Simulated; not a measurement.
In DFT-PBEsol with PAW potentials, AgW in the orthorhombic phase (Cmcm; Ag on 4c, W on 4c) relaxes to a = 2.687 Å, b = 10.906 Å, c = 4.465 Å. Against the elements it lies at 0.71 eV/atom, with no fitted shifts.

Electronic character: metallic (no gap).

An equation-of-state fit gives a bulk modulus of 196 GPa.

The start of the workflow was typed in or built on a structure type; neither database checked (COD, Materials Project) lists it. Its standing as an ambient phase is unchecked. The PBEsol relaxation kept the symmetry of its start; its stability against distortions is not shown here. The run is not spin-polarised. Its formation energy is positive at this level, so the cell may be metastable or incomplete. Axis ratios of metals converge slowly with the k-mesh, so a and c are less sure than the volume. The references are the lowest solids computed at this level, not always the standard phases. Spin–orbit coupling is left out wherever it is not named.

Potentials: the earlier of the program's two PAW sets. The files were generated under PBE; for other functionals the program regenerates the frozen cores, and for LDA and PBEsol the local potential too.
